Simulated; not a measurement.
FeSi2 in space group I4/mcm (No. 140; Si on 8h, Fe on 4a) at seven volumes, the unnamed program at the PBE level (PAW), shape and atoms relaxed at each. One row is withheld.

```csv
V (Å³/atom),P (GPa)
11.260,20.40
11.632,12.43
12.003,5.68
12.374,0.00
12.745,-4.79
13.116,-8.84
13.488,?
```

Fit the shown pressures and predict the withheld one.

P = (3/2)B₀(x^(7/2) − x^(5/2))[1 + (3/4)(B′ − 4)(x − 1)] with x = (V₀/V)^(2/3). Least squares on the six rows gives V₀ = 12.375 Å³/atom, B₀ = 174 GPa, B′ = 4.61. At V = 13.488, x = 0.9442 and P = -12.29 GPa. The run itself gave -12.24 GPa.

A made-up cell: these elements were put on the sites of a structure type; neither database checked (COD, Materials Project) lists it. COD files the formula under space group No. 64, 123, so this cell is another polymorph or a model. Whether it is the stable phase at ambient conditions was not checked. The cell was relaxed with PBE under the symmetry of its start, as lowered by the spin order; its stability against distortions is not shown here. The final state is antiferromagnetic, chosen from 5 collinear starts compared on coarse meshes (ties went to the first, and starts can fall back to one state), not a proven ground state.

Potentials: the later of the program's two PAW sets.
